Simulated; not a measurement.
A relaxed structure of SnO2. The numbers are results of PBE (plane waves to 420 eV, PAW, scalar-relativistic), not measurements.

```xyz
12
Lattice="4.7896 0.0000 0.0000 0.0000 5.8242 0.0000 0.0000 0.0000 5.3055" Properties=species:S:1:pos:R:3 pbc="T T T"
Sn     0.0000     4.8625     3.9791
Sn     2.3948     3.8738     1.3264
Sn     0.0000     0.9617     1.3264
Sn     2.3948     1.9504     3.9791
O      3.6875     5.2005     2.2380
O      1.1021     5.2005     0.4148
O      3.4969     2.2884     2.2380
O      1.2927     2.2884     0.4148
O      1.1021     0.6237     3.0675
O      3.6875     0.6237     4.8907
O      1.2927     3.5358     3.0675
O      3.4969     3.5358     4.8907
```

Question: Find the space group and the Wyckoff positions (tolerance 0.01 Å).

Answer: Space group Pbcn (No. 60); a = 4.7896 Å, b = 5.8242 Å, c = 5.3055 Å, α = 90.00°, β = 90.00°, γ = 90.00°

| atom | site | symmetry | x | y | z |
|---|---|---|---|---|---|
| Sn | 4c | .2. | 0.0000 | 0.1651 | 0.2500 |
| O | 8d | 1 | 0.2699 | 0.3929 | 0.0782 |

Question: Give the shortest distances between elements (the closest pairs, up to four, under 3.6 Å).

Answer: O–Sn 2.06 Å; O–O 2.67 Å; Sn–Sn 3.28 Å.

The volume per atom is 12.33 Å³.

No spin polarisation in the result.

The run could not lose the symmetry of its start.

It was reached from a disturbed copy of a P4₂/nmc (No. 137) cell, against which it lies -0.140 eV/atom.

The first start was generated by placing the elements on the sites of a structure type. Materials Project lists a structure of SnO2 in the same space group, Pbcn (No. 60); the sites were not compared with it, nor with measured phases. Known forms of SnO2 include space group No. 136.
